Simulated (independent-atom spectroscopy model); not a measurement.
## X-ray reflectivity of In / GaN / VO₂ / Rh / Si

Calculated: specular X-ray reflectivity by Parratt recursion with Névot-Croce roughness and Henke factors; no beam divergence or background; θ is the grazing angle of incidence, not 2θ. Photon energy 6930.3 eV; layers from the top.

```csv
layer,density (g/cm³),thickness (nm),roughness of its top (nm)
In,7.25,19.9,0.79
GaN,5.99,17,0.82
VO₂,4.1,19,0.91
Rh,10.82,38.4,0.7
Si,2.33,substrate,0.95
```

```
θ (°)  log₁₀ R
 0.06    -0.02
 0.07    -0.02
 0.08    -0.02
 0.09    -0.03
  0.1    -0.03
 0.11    -0.03
 0.12    -0.03
 0.13    -0.04
 0.14    -0.04
 0.15    -0.04
 0.16    -0.05
 0.17    -0.05
 0.18    -0.06
 0.19    -0.06
  0.2    -0.06
 0.21    -0.07
 0.22    -0.07
 0.23    -0.08
 0.24    -0.08
 0.25    -0.09
 0.26    -0.09
 0.27    -0.10
 0.28    -0.10
 0.29    -0.11
  0.3    -0.12
 0.31    -0.13
 0.32    -0.14
 0.33    -0.15
 0.34    -0.16
 0.35    -0.17
 0.36    -0.19
 0.37    -0.21
 0.38    -0.24
 0.39    -0.28
  0.4    -0.33
 0.41    -0.41
 0.42    -0.45
 0.43    -0.42
 0.44    -0.54
 0.45    -0.78
 0.46    -0.94
 0.47    -0.77
 0.48    -0.74
 0.49    -1.03
  0.5    -1.96
 0.51    -1.47
 0.52    -0.97
 0.53    -0.88
 0.54    -0.99
 0.55    -1.32
 0.56    -2.11
 0.57    -1.91
 0.58    -1.43
 0.59    -1.25
  0.6    -1.20
 0.61    -1.31
 0.62    -1.69
 0.63    -2.36
 0.64    -2.17
 0.65    -1.88
```

The reflectivity stays below one half from 0.4° on. Away from its ends the grid shows 5 minima deeper than 0.02 in log₁₀ R, and log₁₀ R is -1.9 at 0.65°.
